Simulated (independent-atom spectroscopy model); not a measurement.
X-ray reflectivity of Cr / Rh / Ru / Co / MgO

Calculated: specular X-ray reflectivity by Parratt recursion with Névot-Croce roughness and Henke factors; no beam divergence or background; θ is the grazing angle of incidence, not 2θ. Photon energy 8047.8 eV; layers from the top.

```tsv
layer	density (g/cm³)	thickness (nm)	roughness of its top (nm)
Cr	6.6	2.62	0.31
Rh	11.01	3.22	0.19
Ru	10.97	3.9	0.28
Co	8.63	56.2	0.65
MgO	3.58	substrate	0.2
```

| θ (°) | log₁₀ R |
| --- | --- |
| 0.06 | -0.01 |
| 0.07 | -0.01 |
| 0.08 | -0.02 |
| 0.09 | -0.02 |
| 0.1 | -0.02 |
| 0.11 | -0.02 |
| 0.12 | -0.03 |
| 0.13 | -0.03 |
| 0.14 | -0.03 |
| 0.15 | -0.03 |
| 0.16 | -0.03 |
| 0.17 | -0.04 |
| 0.18 | -0.04 |
| 0.19 | -0.04 |
| 0.2 | -0.05 |
| 0.21 | -0.05 |
| 0.22 | -0.05 |
| 0.23 | -0.05 |
| 0.24 | -0.06 |
| 0.25 | -0.06 |
| 0.26 | -0.06 |
| 0.27 | -0.07 |
| 0.28 | -0.07 |
| 0.29 | -0.08 |
| 0.3 | -0.08 |
| 0.31 | -0.09 |
| 0.32 | -0.09 |
| 0.33 | -0.10 |
| 0.34 | -0.11 |
| 0.35 | -0.12 |
| 0.36 | -0.13 |
| 0.37 | -0.14 |
| 0.38 | -0.16 |
| 0.39 | -0.19 |
| 0.4 | -0.22 |
| 0.41 | -0.26 |
| 0.42 | -0.30 |
| 0.43 | -0.35 |
| 0.44 | -0.40 |
| 0.45 | -0.45 |
| 0.46 | -0.51 |
| 0.47 | -0.57 |
| 0.48 | -0.65 |
| 0.49 | -0.72 |
| 0.5 | -0.79 |
| 0.51 | -0.88 |
| 0.52 | -0.98 |
| 0.53 | -1.08 |
| 0.54 | -1.16 |
| 0.55 | -1.25 |

The reflectivity stays below one half from 0.43° on. Away from its ends the grid shows no minima deeper than 0.02 in log₁₀ R, and log₁₀ R is -1.2 at 0.55°.
